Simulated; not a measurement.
Nb₂C and its competing phases

Computed with DFT PBE, scalar-relativistic, plane waves, PAW. All cells share a 420 eV cutoff and Γ-centred k meshes spaced at most about 0.3 Å⁻¹ (about 0.25 or finer for metals, 2π included). No spin polarisation.

Energies over the elements count from the elements' standard structures at the same level, with no fitted energy shifts.

All energies are static (0 K, no zero-point motion). The reference form of C is held partly by dispersion forces, which this level lacks.

The competitors are the elements and 4 reference phases of this chemical system (from databases or known types: Nb2C, Nb4C3, Nb6C5, NbC), relaxed at the same level; other known phases may be missing.

The candidate was reached from: a relaxed cell, shaken at random and relaxed again.

```yaml
crystal:
  lattice:
    - [3.08853, 0.00000, 0.00000]
    - [0.00000, 3.27560, 0.00000]
    - [0.00000, 0.00000, 8.22038]
  atoms:
    - { symbol: Nb, position: [0.00000, 0.00000, 0.27608] }
    - { symbol: Nb, position: [0.00000, 0.00000, 0.72392] }
    - { symbol: Nb, position: [0.00000, 0.50000, 0.00000] }
    - { symbol: Nb, position: [0.50000, 0.50000, 0.50000] }
    - { symbol: C, position: [0.50000, 0.50000, 0.21265] }
    - { symbol: C, position: [0.50000, 0.50000, 0.78735] }
```

Question: Where does it stand against these competitors?

Answer: Not the lowest form: another structure of the same formula lies lower. Its formation energy is -0.194 eV/atom. The lowest competing phase at this composition is this:

| phase | space group | source | share of atoms | ΔE_f (eV/atom) |
| --- | --- | --- | --- | --- |
| Nb2C | Pnma (No. 62) | Materials Project | 1.0000 | -0.517 |

The candidate lies 0.32 eV/atom above this phase. The candidate matches no cell in the subsets of the Crystallography Open Database and the Materials Project at hand. A phase this far over the hull is unlikely to be made. The Crystallography Open Database lists this formula in another space group (No. 51).
